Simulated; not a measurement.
Molecular dynamics on a 1×1×1 supercell (2 atoms) of PbTe (zincblende), relaxed with r2SCAN. Forces come from PBEsol in a plane-wave code: constant energy and volume (NVE), velocities drawn at 1300 K, steps of 3 fs. Computed, non-magnetic; the trajectory is short and the cell small, so nothing here is a converged average. The structure comes from a prototype and may be hypothetical.

```yaml
crystal:
  lattice:
    - [0.0, 3.6414940692, 3.6414940692]
    - [3.6414940692, 0.0, 3.6414940692]
    - [3.6414940692, 3.6414940692, 0.0]
  atoms:
    - { symbol: Pb, position: [0.0, 0.0, 0.0] }
    - { symbol: Te, position: [0.25, 0.25, 0.25] }
kpoints:
  mp_grid: { grid: [4, 4, 4] }
hamiltonian:
  xc: pbesol
scf:
  occupations: { method: fermi_dirac, width: 0.112 }
md:
  ensemble: nve
  temperature: 1300
  timestep: 3.0
  n_steps: 20
  initial_velocities: maxwell_boltzmann
  seed: 6866
```

Run as `dft run input.yaml --threads 4 --pin off --max-ram 3686MiB --backend cpu --events-out ev --progress --plain --runs-dir out`. Wall time 21 s on 4 threads of Arm Neoverse V1 (shared host); peak host memory 0.48 GiB.

```tsv
step	t (fs)	T (K)	free energy F from step 0 (meV/atom)	kinetic energy (meV/atom)	largest force (eV/Å)
0	0	1300	0.0	84.0	0.00
1	3	1296	0.3	83.7	0.06
2	6	1283	1.1	82.9	0.11
3	9	1262	2.5	81.6	0.17
4	12	1233	4.3	79.7	0.23
5	15	1196	6.7	77.3	0.28
6	18	1152	9.6	74.5	0.34
7	21	1102	12.8	71.2	0.39
8	24	1046	16.4	67.6	0.44
9	27	984	20.4	63.6	0.49
10	30	919	24.7	59.4	0.54
11	33	850	29.1	54.9	0.59
12	36	778	33.7	50.3	0.63
13	39	705	38.5	45.6	0.67
14	42	632	43.2	40.8	0.71
15	45	559	48.0	36.1	0.75
16	48	487	52.6	31.4	0.79
17	51	417	57.1	26.9	0.82
18	54	350	61.4	22.6	0.85
19	57	288	65.5	18.6	0.87
20	60	230	69.2	14.9	0.90
```

The temperature goes from 1300 K to 230 K in 60 fs. The atoms start on their lattice sites with kinetic energy alone, so much of it first passes into potential energy. The conserved energy stays within 0.06 meV an atom. 

Positions (Å) and forces (eV/Å) at step 20:
```
Pb  -0.006  -0.115  -0.020    -0.044   0.888   0.126
Te   1.830   2.007   1.852     0.044  -0.888  -0.126
```
